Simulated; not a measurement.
# A decomposition energy, worked out: Tb4S

Level of theory: DFT PBE, scalar-relativistic, plane waves, PAW, and for the lanthanide a 4f-in-core norm-conserving potential. All cells share a 690 eV cutoff and Γ-centred k meshes spaced at most about 0.3 Å⁻¹ (about 0.25 or finer for metals, 2π included). No spin polarisation.

Energies over the elements count from the elements' standard structures at the same level, with no fitted energy shifts.

Temperature and zero-point effects are left out. In TbS Fm-3m an odd number of valence electrons (the lanthanide is held trivalent, its 4f shell in the core) allows no gap without spin; another valence of the lanthanide, a larger cell or a magnetic state could open one. The reference form of S is held partly by dispersion forces, which this level lacks.

A trial structure of Tb4S (reached from: SnI4 type (P-43m); relaxed: space group P-43m (No. 215), a = 5.519 Å) has a formation energy of -0.323 eV/atom. At its composition the lowest mixture among the elements and 4 reference phases computed alike (others may be missing) consists of these:

```csv
phase,source,ΔE_f (eV/atom)
Tb (solid),element,0.000
TbS (Fm-3m),Materials Project,-2.003
```

Problem. Write the balanced decomposition and find its energy per atom, per formula unit and per mole of formula units.

Solution. Balancing Tb and S gives Tb4S → 3 Tb + TbS. The left side holds 5 atoms, and the products take 3/5 (Tb) and 2/5 (TbS) of them. The mixture therefore lies at 3/5 × (0.000) + 2/5 × (-2.003) = -0.801 eV/atom. The reaction energy is -0.801 − (-0.323) = -0.478 eV/atom. Times 5 atoms that is -2.390 eV per Tb4S, and times 96.485 it is -231 kJ per mole of Tb4S. Decomposition is downhill, so the trial structure is unstable against this mixture.

The lanthanide is trivalent by construction, without f bands, f moments or other valences. The reference runs of the other elements, and any phases without the lanthanide, used 420 eV, which shifts energies against them by under 10 meV/atom. The lanthanide's reference is the lowest of its hcp, dhcp and fcc cells.
